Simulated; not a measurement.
BN:
```yaml
crystal:
  lattice:
    - [4.51963, 0.00000, 0.00000]
    - [0.00000, 7.62110, 0.00000]
    - [0.00000, 0.00000, 26.00000]
  atoms:
    - { symbol: B, position: [0.85863, 0.59475, 0.50000] }
    - { symbol: N, position: [0.68029, 0.75000, 0.50000] }
    - { symbol: B, position: [0.85863, 0.90525, 0.50000] }
    - { symbol: N, position: [0.18415, 0.90631, 0.50000] }
    - { symbol: B, position: [0.35861, 0.75000, 0.50000] }
    - { symbol: N, position: [0.18415, 0.59369, 0.50000] }
    - { symbol: N, position: [0.81585, 0.09369, 0.50000] }
    - { symbol: B, position: [0.64139, 0.25000, 0.50000] }
    - { symbol: N, position: [0.81585, 0.40631, 0.50000] }
    - { symbol: B, position: [0.14137, 0.40525, 0.50000] }
    - { symbol: N, position: [0.31971, 0.25000, 0.50000] }
    - { symbol: B, position: [0.14137, 0.09475, 0.50000] }
```
Free-standing layer in the xy plane with vacuum along z and no interaction between images.

Relaxed with r²SCAN+D4. Special points in fractions of this cell's reciprocal vectors: Γ (0.000, 0.000, 0.000); X (0.500, 0.000, 0.000); S (0.500, 0.500, 0.000); Y (0.000, 0.500, 0.000).

Problem. List the band energies nearest the valence-band maximum at these points for plane-wave PAW r²SCAN+D4.

Solution. In eV from the valence-band maximum; about four levels below and three above (degenerate sets whole), none deeper than 8.9 eV; … stands for higher levels left out; points with the same levels are listed once.

```json
[
 {"k": "Γ", "below": "-1.69 -1.34 -0.91 0.00", "above": "3.84 4.91 5.55"},
 {"k": "X", "below": "-2.83 -2.26 -1.97 -0.30", "above": "5.13 …"},
 {"k": "S", "below": "-3.15 -3.15 -0.74 -0.74", "above": "4.65 4.65 …"},
 {"k": "Y", "below": "-1.74 -1.74 -0.89 -0.89", "above": "5.16 5.16 5.58 5.58"}
]
```

Space group Pmma (biphenylene network-type). The layer was typed in or built on a layer type; whether it exists free-standing was not checked. It is flat by the symmetry kept. Symmetry was held in the r²SCAN+D4 relaxation; its stability against distortions is not shown here.

Potentials: the later of the program's two PAW sets.
